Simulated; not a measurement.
BaTiO₃, first-principles data

BaTiO3:
```
BaTiO3
1.0
    2.81764     1.62676     2.30864
   -2.81764     1.62676     2.30864
    0.00000    -3.25353     2.30864
Ba Ti O
1 1 3
Direct
  0.00045   0.00045   0.00045
  0.51149   0.51149   0.51149
  0.48847   0.98221   0.48847
  0.48847   0.48847   0.98221
  0.98221   0.48847   0.48847
```

Space group R3m (No. 160); conventional cell a = b = 5.635 Å, c = 6.926 Å, α = β = 90.00°, γ = 120.00°.

Method: PBEsol in a plane-wave PAW code. The cell and atoms are relaxed at this level. Other levels are named where they apply.

### Cell and energy

Volume per atom: 12.70 Å³
Density: 6.10 g/cm³
Formation energy from the elements (no fitted shifts): -3.18 eV/atom

### Electronic structure

- Band gap: 2.32 eV (indirect)
- Valence-band maximum: at T
- Conduction-band minimum: at Γ
- Smallest direct gap on the standard path: 2.62 eV
- Electron effective mass, band 1 of 2 at the edge: 3.6 along x, 0.79 along z (mₑ)
- Electron effective mass, band 2 of 2 at the edge: 0.63 along x, 0.79 along z (mₑ)
- Electron effective mass with spin–orbit coupling: 0.79, 1.2, 1.2 mₑ (principal values)
- Hole effective mass: 1.2, 1.2, 2.3 mₑ (principal values)
- HSE06 gap on the PBEsol cell: 3.81 eV
- Gap with spin–orbit coupling: 2.31 eV

### Mechanics

- Bulk modulus (Birch–Murnaghan fit): 126 GPa
- Pressure derivative B′: 8.2
- Elastic constants (relaxed ions, GPa): C11 = 265, C12 = 78.9, C13 = 42.0, C14 = -42.6, C33 = 249, C44 = 43.2
- Mechanical stability: stable (all eigenvalues of C positive)
- Hill bulk and shear moduli: 122 and 57.4 GPa
- Young's modulus: 149 GPa
- Poisson's ratio: 0.30
- Debye temperature from the elastic constants: 437 K
- Piezoelectric stress constants (proper, relaxed ions, C/m²): e15 = e24 = 5.38, e16 = e21 = 2.75, e22 = -2.75, e31 = e32 = 2.80, e33 = 4.19

### Dielectric response

- Electronic dielectric constant ε∞ (DFPT) = 6.15 (xx = yy), 5.71 (zz)
- Static dielectric constant ε0 (ions relaxed, cell fixed) = 67.9 (xx = yy), 35.1 (zz)
- Born charges (a third of the trace) = Ba +2.80, Ti +6.30, O -3.03 e
- Largest static χ(2) component = 49 pm/V

### Phonons

* **Highest zone-centre frequency (without LO–TO term)**: 517 cm⁻¹
* **Zone-centre stability**: no imaginary mode at Γ
* **Dynamical stability on the path**: stable (no imaginary branch)
* **Zero-point energy**: 58.1 meV/atom
* **Vibrational entropy at 300 K**: 21.7 J/(K·mol of atoms)

This is a known low-temperature phase of the composition, computed here at zero pressure and temperature. Symmetry was held in the PBEsol relaxation. No spin polarisation was allowed. Signs of piezoelectric constants follow the polarity of the cell as given. The references are the lowest solids computed at this level, not always the standard phases (solids in place of the gases). Spin–orbit coupling is left out wherever it is not named.

Potentials: the earlier of the program's two PAW sets. The files were generated under PBE; for other functionals the program regenerates the frozen cores, and for LDA and PBEsol the local potential too.
